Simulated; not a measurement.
Input file for the program:

Input:
```yaml
crystal:
  lattice:
    - [0.0, 1.9846798747, 1.9846798747]
    - [1.9846798747, 0.0, 1.9846798747]
    - [1.9846798747, 1.9846798747, 0.0]
  atoms:
    - { symbol: Pt, position: [0.0, 0.0, 0.0] }
kpoints:
  mp_grid: { grid: [18, 18, 18] }
basis: { xc_grid: 2 }
hamiltonian:
  xc: pbe
  pseudopotentials: { kind: paw }
scf:
  occupations: { method: gaussian, width: 0.1 }
relax:
  f_tol: 0.01
  max_steps: 60
  cell: { stress_tol: 0.015 }
output: { eigenvalues: true }
```

Output (shortened):

```
Pseudopotential: Pt, paw, valence charge 18
Functional definition: PBE
Crystal: 1 atoms, lattice volume = 15.635 Å³
Basis set: ecut = 420 eV, 307 PW (Γ), exchange–correlation on 40×40×40 points (8 copies of the dense FFT grid, shifted against one another)
Bands: 13, of which v1, the nominal top of the filled ones, is band 9 counted from 1 (8 counted from 0)
Symmetry: 48 space group operations
Space group: Fm-3m (ITA 225), of the structure as read, at distance tolerance 2.5e-5 Å
k-points: 195 of 5832
SCF iter   1: F=—  HF=-12523.015917 eV  |F-HF|=—  |Δ(HF+E_count)|=         —  Δρ=3.25e-3  dr2=2.65e-4  ethr=1.77e-3  ⟨swp⟩=5.0  Hψ=13819  notcnv=0
preconditioner: auto → none
SCF iter   2: F=—  HF=-12523.016231 eV  |F-HF|=—  |Δ(HF+E_count)|=   3.14e-4  Δρ=1.80e-3  dr2=9.75e-5  ethr=1.47e-6  ⟨swp⟩=2.6  Hψ=5537  notcnv=0
SCF iter   3: F=—  HF=-12523.016403 eV  |F-HF|=—  |Δ(HF+E_count)|=   1.72e-4  Δρ=4.43e-4  dr2=3.13e-5  ethr=5.42e-7  ⟨swp⟩=2.0  Hψ=3542  notcnv=0
SCF iter   4: F=—  HF=-12523.016394 eV  |F-HF|=—  |Δ(HF+E_count)|=   9.35e-6  Δρ=1.28e-4  dr2=1.88e-6  ethr=1.74e-7  ⟨swp⟩=2.6  Hψ=3625  notcnv=0
iter 5 did not close the SCF: its close was put off for the readings that it lacked (scf_convergence_deferred on its scf_iter line)
SCF iter   5: F=-12523.016394 eV  HF=-12523.016394 eV  |F-HF|=1.21e-8  |Δ(HF+E_count)|=   1.02e-7  Δρ=2.28e-5  dr2=4.51e-8  ethr=1.04e-8  ⟨swp⟩=2.5  Hψ=3530  notcnv=0
SCF iter   6: F=-12523.016394 eV  HF=-12523.016394 eV  |F-HF|=2.04e-9  |Δ(HF+E_count)|=   4.71e-9  Δρ=4.85e-6  dr2=3.39e-9  ethr=2.51e-10  ⟨swp⟩=2.1  Hψ=8586  notcnv=0
SCF 1 converged in 6 iterations: F = -12523.016394 eV  dr2 = 3.39e-9
relax step   1: F+E_penalty+E_count = -12523.01639365 eV  Δ(F+E_penalty+E_count) = +0.000e0 eV  max|allowed force component| = 0.000e0 eV/Å  Δτ_max = 0.0000 Å  P = +0.136 GPa  Ω = 15.635 Å³  (6 SCF iters, dr2 threshold 1.00e-7 eV, accepted)
Crystal: 1 atoms, lattice volume = 15.660 Å³
Basis set: ecut = 420 eV, 331 PW (Γ), exchange–correlation on 40×40×40 points (8 copies of the dense FFT grid, shifted against one another)
iter 1 solved again at ethr=5.88e-9 eV; its pass at ethr=3.10e-3 eV (dr2=1.06e-6 eV) is discarded
SCF iter   1: F=—  HF=-12523.016375 eV  |F-HF|=—  |Δ(HF+E_count)|=         —  Δρ=1.10e-4  dr2=1.35e-6  ethr=5.88e-9  ⟨swp⟩=2.0  Hψ=16126  notcnv=0
preconditioner: auto → none
SCF iter   2: F=—  HF=-12523.016374 eV  |F-HF|=—  |Δ(HF+E_count)|=   5.26e-7  Δρ=5.22e-5  dr2=1.48e-7  ethr=5.88e-9  ⟨swp⟩=2.0  Hψ=3487  notcnv=0
SCF iter   3: F=-12523.016374 eV  HF=-12523.016374 eV  |F-HF|=2.27e-9  |Δ(HF+E_count)|=   3.93e-9  Δρ=2.09e-5  dr2=2.61e-8  ethr=2.56e-10  ⟨swp⟩=4.0  Hψ=7807  notcnv=0
SCF 2 converged in 3 iterations: F = -12523.016374 eV  dr2 = 2.61e-8
relax step   2: F+E_penalty+E_count = -12523.01637401 eV  Δ(F+E_penalty+E_count) = +1.964e-5 eV  max|allowed force component| = 0.000e0 eV/Å  Δτ_max = 0.0000 Å  P = -0.250 GPa  Ω = 15.660 Å³  energy of the carried Pulay correction = -1.089e-5 eV  (3 SCF …
Crystal: 1 atoms, lattice volume = 15.644 Å³
iter 1 solved again at ethr=1.77e-9 eV; its pass at ethr=3.10e-3 eV (dr2=3.19e-7 eV) is discarded
SCF iter   1: F=—  HF=-12523.016394 eV  |F-HF|=—  |Δ(HF+E_count)|=         —  Δρ=5.69e-5  dr2=4.33e-7  ethr=1.77e-9  ⟨swp⟩=2.0  Hψ=16116  notcnv=0
preconditioner: auto → none
SCF iter   2: F=—  HF=-12523.016393 eV  |F-HF|=—  |Δ(HF+E_count)|=   3.86e-7  Δρ=2.48e-5  dr2=3.68e-8  ethr=1.77e-9  ⟨swp⟩=2.0  Hψ=3558  notcnv=0
SCF iter   3: F=—  HF=-12523.016393 eV  |F-HF|=—  |Δ(HF+E_count)|=   5.71e-9  Δρ=1.06e-5  dr2=6.44e-9  ethr=2.05e-10  ⟨swp⟩=2.7  Hψ=4509  notcnv=0
SCF iter   4: F=—  HF=-12523.016393 eV  |F-HF|=—  |Δ(HF+E_count)|=  3.26e-10  Δρ=3.14e-6  dr2=5.39e-10  ethr=3.58e-11  ⟨swp⟩=1.0  Hψ=2535  notcnv=0
SCF iter   5: F=—  HF=-12523.016393 eV  |F-HF|=—  |Δ(HF+E_count)|=  7.09e-11  Δρ=4.20e-7  dr2=9.90e-12  ethr=3.00e-12  ⟨swp⟩=1.3  Hψ=2789  notcnv=0
SCF iter   6: F=-12523.016393 eV  HF=-12523.016393 eV  |F-HF|=7.28e-12  |Δ(HF+E_count)|=  3.64e-12  Δρ=3.66e-8  dr2=5.50e-14  ethr=1.00e-12  ⟨swp⟩=4.1  Hψ=8707  notcnv=0
SCF 3 converged in 6 iterations: F = -12523.016393 eV  dr2 = 5.50e-14
relax step   3: F+E_penalty+E_count = -12523.01639344 eV  Δ(F+E_penalty+E_count) = +2.078e-7 eV  max|allowed force component| = 0.000e0 eV/Å  Δτ_max = 0.0000 Å  P =  0.000 GPa  Ω = 15.644 Å³  energy of the carried Pulay correction = -3.827e-6 eV  (6 SCF iters, accepted)
Crystal: 1 atoms, lattice volume = 15.644 Å³
iter 1 solved again at ethr=3.03e-8 eV; its pass at ethr=3.10e-3 eV (dr2=5.46e-6 eV) is discarded
SCF iter   1: F=—  HF=-12523.016393 eV  |F-HF|=—  |Δ(HF+E_count)|=         —  Δρ=7.91e-5  dr2=2.02e-8  ethr=3.03e-8  ⟨swp⟩=2.9  Hψ=20124  notcnv=0
preconditioner: auto → none
SCF iter   2: F=—  HF=-12523.016397 eV  |F-HF|=—  |Δ(HF+E_count)|=   3.79e-6  Δρ=3.95e-5  dr2=5.03e-9  ethr=1.12e-10  ⟨swp⟩=1.6  Hψ=3053  notcnv=0
SCF iter   3: F=—  HF=-12523.016398 eV  |F-HF|=—  |Δ(HF+E_count)|=   6.20e-7  Δρ=1.76e-7  dr2=4.98e-12  ethr=2.80e-11  ⟨swp⟩=1.0  Hψ=2535  notcnv=0
SCF iter   4: F=-12523.016398 eV  HF=-12523.016398 eV  |F-HF|=1.82e-12  |Δ(HF+E_count)|=  5.46e-12  Δρ=7.26e-8  dr2=6.51e-13  ethr=1.00e-12  ⟨swp⟩=5.1  Hψ=9782  notcnv=0
SCF 4 converged in 4 iterations: F = -12523.016398 eV  dr2 = 6.51e-13
relax step   4: F+E_penalty+E_count = -12523.01639785 eV  Δ(F+E_penalty+E_count) = -4.405e-6 eV  max|allowed force component| = 0.000e0 eV/Å  Δτ_max = 0.0000 Å  P = -0.001 GPa  Ω = 15.644 Å³  stress off target by 6.06e-4 GPa  SCF on the basis re-selected at …
basis re-selected at this cell: Δ(F+E_penalty+E_count) = -4.405e-6 eV, ΔP =  0.000 GPa vs the last step
SCF converged after 4 iterations
Stability not checked: this state was not tested for a lower state beside it, because too few of the mixer's solves of this state at the end of the SCF gave a …
Free energy (F): -12523.016398 eV
Harris-Foulkes:  -12523.016398 eV  (|F-HF|=1.82e-12)
Internal energy: -12523.005155 eV  (E = F + TS)
E sigma→0 (E₀):  -12523.010776 eV
Entropy (-TS):   -0.011243 eV (-11.243 meV/atom)
Fermi energy:    22.287410 eV
--- Per-component energies (eV) ---
  E_band       = -145.354989
  E_kinetic    = 636.997061
  E_local      = -1509.403028  (includes V_loc(G=0)·N_el)
  E_nonlocal   = 199.798283
  E_hartree    = 559.064248
  E_xc         = -261.599112
  E_vxc        = -302.599282  (∫ρ·V_xc dr)
  E_paw        = -9453.889542  (= ΣΔE_a)
  E_vpaw       = -288.276761  (= ΣTr[D̂ρ^β])
  E_aug_tail   = 0.000204  (compensation charges beyond the density's cutoff)
  E_ewald      = -2693.973269
  E_smearing   = -0.011243  (= −TS)
  E_closure    =  0.000000  (closes the sum)
  Σ components = -12523.016398   (vs F -12523.016398, Δ=0.00e0)
  [band-id]    e_kinetic+e_local+e_nonlocal+2·e_hartree+e_vxc+e_vpaw+e_augmentation_tail = -145.355026   (vs E_band -145.354989, Δ=-3.70e-5)
--- Forces (eV/Å), atoms counted from 1 ---
  atom   1  Pt     0.00000000     0.00000000     0.00000000
  max |Σ_I F_I| component: 0.0 eV/Å
--- Stress (GPa, compression-positive) ---
       -0.000606       0.000000       0.000000
        0.000000      -0.000606       0.000000
        0.000000       0.000000      -0.000606
  P = ⅓ Tr σ = -0.0006 GPa (-0.006 kbar)
--- Band table (eV; the first three rows and the last of 195) ---
  k-point 0: bands = ["-76.0906", "-30.1066", "-30.1066", "-30.1066", "12.4577", "18.7034", "18.7034", "18.7034", "20.7374", "20.7374", "36.9940", "41.7323", "41.7323"]
  k-point 1: bands = ["-76.0898", "-30.1193", "-30.1085", "-30.1085", "12.5782", "18.6511", "18.7508", "18.7508", "20.7114", "20.7114", "37.1749", "41.0682", "41.9099"]
  k-point 2: bands = ["-76.0874", "-30.1558", "-30.1137", "-30.1137", "12.9294", "18.5167", "18.8750", "18.8750", "20.6562", "20.6562", "37.6636", "39.6745", "42.4250"]
  k-point 194: bands = ["-76.0537", "-30.4016", "-30.3608", "-30.2657", "16.8756", "17.5770", "18.4270", "20.4803", "22.7461", "29.1899", "29.6795", "31.0392", "34.0147"]
--- Relaxed structure (3 steps of the walk, 2 accepted, 1 SCFs on fresh bases) ---
  F+E_penalty+E_count = -12523.01639785 eV   max|allowed force component| = 0.000e0 eV/Å   (the final SCF, on the basis selected at the relaxed cell)
  cell:  # Å, volume = 15.6437 Å³
    - [0.0, 1.9850425113190897, 1.9850425113190897]
    - [1.9850425113190897, 0.0, 1.9850425113190897]
    - [1.9850425113190897, 1.9850425113190897, 0.0]
  atoms:
    - { symbol: Pt, position: [0.0, 0.0, 0.0] }
```

Cost: roughly 12 core-seconds on shared cores.

The cell was relaxed with PBE under the symmetry of its start. No spin polarisation was allowed. Spin–orbit coupling is left out wherever it is not named.

Potentials: the later of the program's two PAW sets.

The program is a plane-wave DFT code.
